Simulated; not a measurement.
CdF₂:
```yaml
crystal:
  lattice:
    - [0.00000, 2.74074, 2.74074]
    - [2.74074, 0.00000, 2.74074]
    - [2.74074, 2.74074, 0.00000]
  atoms:
    - { symbol: Cd, position: [0.00000, 0.00000, 0.00000] }
    - { symbol: F, position: [0.25000, 0.25000, 0.25000] }
    - { symbol: F, position: [0.75000, 0.75000, 0.75000] }
```

Relaxed with PBE.

Decompose the optical modes at the zone centre into irreducible representations, and say which are infrared and Raman allowed.

Point group m-3m: Γ_opt = T1u + T2g. Infrared: T1u. Raman: T2g.

Assign frequencies (DFPT, plane-wave PAW PBE; without the LO–TO term).

T1u 193, T2g 285 cm⁻¹.

Space group Fm-3m (fluorite). The cell was relaxed with PBE under the symmetry of its start; phonons on a q-mesh show no instability.

Potentials: the later of the program's two PAW sets.
